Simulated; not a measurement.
Question: GaN (rock salt, Fm-3m) is relaxed with PBE (plane waves, PAW). What lattice parameters of the conventional cell result?

Answer: a = 4.268 Å.

Question: Is it a metal or does it have a gap at this level?

Answer: A gap of 0.41 eV, indirect.

This is a known high-pressure phase of the composition, computed here at zero pressure and temperature. Symmetry was held in the PBE relaxation; phonons on a q-mesh show no instability. Scalar-relativistic: spin–orbit coupling is off unless named, which matters more the heavier the elements.

Potentials: the later of the program's two PAW sets.
